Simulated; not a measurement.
**Question.** Monolayer Ag (flat triangular-type, P6/mmm in the vacuum cell, 1 atoms) is relaxed with r²SCAN+D4 (plane waves, PAW). What in-plane lattice constant results?

**Answer.** a = 2.747 Å.

Electronic character: metallic. Work function: 4.57 eV. Gap with spin–orbit coupling: none.

The layer was typed in or built on a layer type; whether it exists free-standing was not checked. It is flat by the symmetry kept. The cell was relaxed with r²SCAN+D4 under the symmetry of its start; its stability against distortions is not shown here. The run is not spin-polarised. The pairwise dispersion correction was not fitted to metals. Scalar-relativistic: spin–orbit coupling is off unless named, which matters more the heavier the elements.

Potentials: the later of the program's two PAW sets.
